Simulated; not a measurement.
B$_{4}$C (R-3m, a hypothetical ordering of B₁₂ icosahedra and C–C–C chains), relaxed with PBEsol (plane waves, PAW): a = b = 5.6167 Å, c = 12.0599 Å, α = β = 90.00°, γ = 120.00°.

| Property | Value |
|---|---|
| gap (eV) | 1.46 |
| ΔH_f (eV/atom) | -0.03 |
| B₀ by P(V) fit (GPa) | 233 |
| K_Hill (GPa) | 233 |
| G_Hill (GPa) | 172 |
| ε∞ | 8.38 |
| ε0 | 9.31 |
| highest Γ mode, no LO–TO term (cm⁻¹) | 1720 |
| electron conductivity mass (mₑ) | 1.0 |
| Θ_D (K) | 1400 |

The same phase is relaxed and computed with r²SCAN in the same code. What are the cell and these values now?

a = 5.6319 Å, b = 5.6319 Å, c = 12.0750 Å, α = 90.00°, β = 90.00°, γ = 120.00°.

- gap (eV): 1.79
- ΔH_f (eV/atom): -0.05
- B₀ by P(V) fit (GPa): 234
- K_Hill (GPa): 234
- G_Hill (GPa): 189
- ε∞: 7.83
- ε0: 8.74
- highest Γ mode, no LO–TO term (cm⁻¹): 1726
- electron conductivity mass (mₑ): 0.98
- Θ_D (K): 1470

Sites: B on 18h, B on 18h, C on 6c, C on 3b. Real boron carbide has mainly C–B–C chains, with carbon also in the icosahedra, so these values are not those of the real material. All cells were relaxed under the symmetry of their starts (and spin orders); stability against distortions was not tested throughout.

Potentials: the earlier of the program's two PAW sets. The files were generated under PBE; for other functionals the program regenerates the frozen cores, and for LDA and PBEsol the local potential too.

The program is a plane-wave DFT code.

Formation energies count from the lowest solids of the elements computed at the same level, not from gases.
